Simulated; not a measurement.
An input:

Input:
```yaml
crystal:
  lattice:
    - [0.0, 2.51596, 2.51596]
    - [2.51596, 0.0, 2.51596]
    - [2.51596, 2.51596, 0.0]
  atoms:
    - { symbol: C, position: [0.0, 0.0, 0.0] }
    - { symbol: Y, position: [0.5, 0.5, 0.5] }
kpoints:
  mp_grid: { grid: [8, 8, 8] }
basis: { xc_grid: 2 }
hamiltonian:
  xc: pbe
  pseudopotentials: { kind: paw }
scf:
  occupations: { method: gaussian, width: 0.05 }
relax:
  f_tol: 0.02
  max_steps: 150
  cell: {}
output: { eigenvalues: true }
```

### Question
How many symmetry operations and irreducible k-points will the run report?

### Answer
48 operations, 29 of 512 k-points.

### Question
With a cutoff of 420 eV, how many plane waves at Γ?

### Answer
609.

It took roughly 3 core-seconds on shared server cores.

Space group Fm-3m (rock salt). The start of the workflow was typed in or built on a structure type; the Crystallography Open Database copy checked does not list it. Its standing as an ambient phase is unchecked. The PBE relaxation kept the symmetry of its start; its stability against distortions is not shown here. The run is not spin-polarised.

Potentials: the later of the program's two PAW sets.

The program is a plane-wave DFT code.
